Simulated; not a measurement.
In PBEsol (plane waves, PAW), SiO$_{2}$ in the tetragonal phase (P4_32_12; Si on 4a, O on 8b) relaxes to a = 5.028 Å, c = 7.011 Å. Si has 4 nearest neighbours from 1.62 Å (tetrahedral); O has 2 nearest neighbours from 1.62 Å (bent). Its formation energy from the elements is -2.81 eV/atom, with no fitted shifts.

The Kohn–Sham gap is 5.57 eV (direct). The valence maximum lies at Γ and the conduction minimum at Γ. HSE06 on the same cell gives 7.40 eV. Electrons at the band edge weigh 0.54 mₑ (isotropic). The hole mass is 1.6, 1.9, 1.9 mₑ (principal values).

The bulk modulus is 132 kbar. The relaxed-ion elastic constants in GPa are C11 = 52.2, C12 = 3.1, C13 = -8.1, C33 = 43.8, C44 = 70.3, C66 = 26.0. The elastic constants imply a Debye temperature near 543 K. Perturbation theory gives ε∞ = 2.28 (xx = yy), 2.27 (zz). Born charges are Si +3.34, O -1.67 e.

The workflow started from a Materials Project entry (that database holds measured and hypothetical structures alike); the Crystallography Open Database files this formula in space group No. 96, but the cells were not matched. It is not the phase usual at ambient conditions (space group No. 92, 152, 154). The cell was relaxed with PBEsol under the symmetry of its start; its stability against distortions is not shown here. The references are the lowest solids computed at this level, not always the standard phases (solids in place of the gases).

Potentials: the earlier of the program's two PAW sets. The files were generated under PBE; for other functionals the program regenerates the frozen cores, and for LDA and PBEsol the local potential too.
